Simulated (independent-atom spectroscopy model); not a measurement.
## Angle-resolved photoemission from 1.9 nm TiSi₂ on GaN

Simulated: angle-resolved photoelectron peak ratio of a uniform film on a substrate, with effective attenuation lengths from TPP-2M inelastic mean free paths (nominal band gaps) corrected for elastic scattering by the single-scattering albedo, Dirac-Hartree-Slater cross sections, magic-angle geometry in the dipole approximation. Angles are from the surface normal. Film TiSi₂ (3.75 g/cm³) on GaN (6.15 g/cm³), photon energy 1253.6 eV, peaks Ti 2p3/2 (film) and Ga 3p3/2 (substrate).

Attenuation lengths: 1.52 nm for the film peak in the film, 2.08 nm for the substrate peak in the film and 1.76 nm in the substrate.

The ratio is R = R∞·[1 − exp(−d/(L_f cos θ))]/exp(−d/(L_s cos θ)), with L_f and L_s the first two lengths and R∞ = 1.123 the ratio of the bulk signals, which holds the third.

```
emission angle (°)  film/substrate ratio
                 0                  1.99
                10                  2.04
                20                  2.18
                30                  2.46
                40                  2.97
                45                  3.38
                50                  3.97
                55                  4.88
```
